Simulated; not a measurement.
GaN:
```
GaN
1.0
    3.15165     0.00000     0.00000
   -1.57582     2.72941     0.00000
    0.00000     0.00000     5.13818
Ga N
2 2
Direct
  0.66667   0.33333   0.49930
  0.33333   0.66667   0.99930
  0.66667   0.33333   0.87570
  0.33333   0.66667   0.37570
```

Cartesian axes are those of the cell as given.

Q: Give the high-frequency dielectric tensor and the Born effective charge tensors of the independent atoms from DFPT, DFT-LDA with PAW potentials.

A: 
ε∞:
```
5.62  0.00  0.00
0.00  5.62  0.00
0.00  0.00  5.85
```
Z* of atom 1 (Ga), rows: field, columns: displacement, in e:
```
2.59  0.00  0.00
0.00  2.59  0.00
0.00  0.00  2.73
```
Z* of atom 3 (N), rows: field, columns: displacement, in e:
```
-2.59   0.00   0.00
 0.00  -2.59   0.00
 0.00   0.00  -2.73
```

Space group P6_3mc (wurtzite). The LDA relaxation kept the symmetry of its start; phonons on a q-mesh show no instability. Spin–orbit coupling is left out wherever it is not named.

Potentials: the earlier of the program's two PAW sets. The files were generated under PBE; for other functionals the program regenerates the frozen cores, and for LDA and PBEsol the local potential too.
